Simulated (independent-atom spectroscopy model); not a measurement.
**X-ray reflectivity of SiO₂ / VO₂ / SiC**

Model calculation of the specular X-ray reflectivity by Parratt recursion with Névot-Croce roughness and Henke factors; no beam divergence or background; θ is the grazing angle of incidence, not 2θ. Photon energy 6930.3 eV; layers from the top.

| layer | density (g/cm³) | thickness (nm) | roughness of its top (nm) |
| --- | --- | --- | --- |
| SiO₂ | 2.06 | 5.91 | 0.49 |
| VO₂ | 4.27 | 20.6 | 0.86 |
| SiC | 3.21 | substrate | 0.5 |

```csv
θ (°),log₁₀ R
0.09,-0.01
0.13,-0.01
0.17,-0.02
0.21,-0.03
0.25,-0.05
0.29,-0.09
0.33,-0.30
0.37,-0.98
0.41,-2.17
0.45,-2.18
0.49,-2.62
0.53,-2.99
0.57,-2.85
0.61,-3.14
0.65,-3.27
0.69,-2.81
0.73,-2.64
0.77,-2.74
0.81,-3.02
0.85,-3.15
0.89,-3.02
0.93,-2.99
0.97,-3.17
1.01,-3.53
1.05,-3.76
1.09,-3.66
1.13,-3.68
1.17,-3.97
1.21,-4.66
1.25,-4.92
1.29,-4.52
1.33,-4.62
1.37,-5.34
1.41,-5.25
1.45,-4.62
1.49,-4.50
1.53,-4.71
1.57,-5.03
1.61,-4.83
1.65,-4.58
```

The reflectivity stays below one half from 0.33° on. Away from its ends the grid shows 7 minima deeper than 0.02 in log₁₀ R, and log₁₀ R is -4.6 at 1.65°.
